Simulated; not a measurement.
YNi2: computed property card

YNi2:
```
YNi2
1.0
    0.00000     3.56085     3.56085
    3.56085     0.00000     3.56085
    3.56085     3.56085     0.00000
Ni Y
4 2
Direct
  0.12500   0.12500   0.12500
  0.62500   0.12500   0.12500
  0.12500   0.12500   0.62500
  0.12500   0.62500   0.12500
  0.50000   0.50000   0.50000
  0.75000   0.75000   0.75000
```

Space group Fd-3m (No. 227), cubic Laves (MgCu2 type); conventional cell a = 7.122 Å, b = 7.122 Å, c = 7.122 Å, α = 90.00°, β = 90.00°, γ = 90.00°.

Method: plane-wave PAW r²SCAN. Structure relaxed to zero pressure with the same functional. Other levels are named where they apply.

### Cell and energy

```
Quantity                                                       Value
-----------------------------------------------------  -------------
Volume per atom                                             15.05 Å³
Density                                                   7.59 g/cm³
Formation energy from the elements (no fitted shifts)  -0.38 eV/atom
```

### Electronic structure

```
Property                                                                     Value
------------------------------------  --------------------------------------------
Electronic character                                             metallic (no gap)
Density of states at the Fermi level  0.32 states/eV per atom (mean over ±0.08 eV)
Gap with spin–orbit coupling                                       none (metallic)
```

### Magnetism

```
Property                                           Value
--------------  ----------------------------------------
Magnetic order  non-magnetic (starting moments vanished)
```

### Mechanics

```
Property                              Value
----------------------------------  -------
Bulk modulus (Birch–Murnaghan fit)  129 GPa
Pressure derivative B′                  4.4
```

### Charges

```
Item                        Result
-------------  -------------------
Bader charges  Ni -0.74, Y +1.48 e
```

The workflow started from an entry of the Crystallography Open Database (COD). Whether it is the stable phase at ambient conditions was not checked. Symmetry was held in the r²SCAN relaxation; its stability against distortions is not shown here. The workflow began spin-polarised and lost its moments. The references are the lowest solids computed at this level, not always the standard phases. Scalar-relativistic: spin–orbit coupling is off unless named, which matters more the heavier the elements.

Potentials: the later of the program's two PAW sets.
